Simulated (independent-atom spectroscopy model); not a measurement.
Calculated: specular X-ray reflectivity by Parratt recursion with Névot-Croce roughness and Henke factors; no beam divergence or background; θ is the grazing angle of incidence, not 2θ. Photon energy 8047.8 eV (λ = 1.5406 Å).

Q: A film of Rh lies on MgO (density 3.58 g/cm³, roughness 0.54 nm). What thickness, density and surface roughness give this curve?

```
θ (°)  log₁₀ R
 0.07    -0.01
 0.09    -0.01
 0.11    -0.02
 0.13    -0.02
 0.15    -0.02
 0.17    -0.03
 0.19    -0.03
 0.21    -0.04
 0.23    -0.04
 0.25    -0.05
 0.27    -0.05
 0.29    -0.06
 0.31    -0.06
 0.33    -0.07
 0.35    -0.08
 0.37    -0.09
 0.39    -0.11
 0.41    -0.13
 0.43    -0.17
 0.45    -0.25
 0.47    -0.42
 0.49    -0.64
 0.51    -0.79
 0.53    -0.97
 0.55    -1.04
 0.57    -1.26
 0.59    -1.20
 0.61    -1.46
 0.63    -1.48
 0.65    -1.44
 0.67    -1.78
 0.69    -1.68
 0.71    -1.65
 0.73    -2.01
 0.75    -1.92
 0.77    -1.80
 0.79    -2.13
 0.81    -2.21
 0.83    -1.97
 0.85    -2.15
 0.87    -2.51
 0.89    -2.21
 0.91    -2.18
 0.93    -2.58
 0.95    -2.56
 0.97    -2.30
 0.99    -2.48
 1.01    -2.90
 1.03    -2.57
 1.05    -2.46
 1.07    -2.80
 1.09    -3.01
 1.11    -2.64
 1.13    -2.67
 1.15    -3.12
 1.17    -3.04
 1.19    -2.75
 1.21    -2.89
 1.23    -3.37
 1.25    -3.09
```

A: The curve was made with thickness 54.1 nm, density 11.62 g/cm³ and roughness 0.42 nm. In a fit the fringe spacing fixes the thickness, the fringe contrast, and the critical angle where the film's is the higher one, the density, and the decay at high angle the roughness. Three successive clear minima on this grid, from 1.09° to 1.23°, give λ/(2Δsin θ) ≈ 63 nm without a refraction correction.
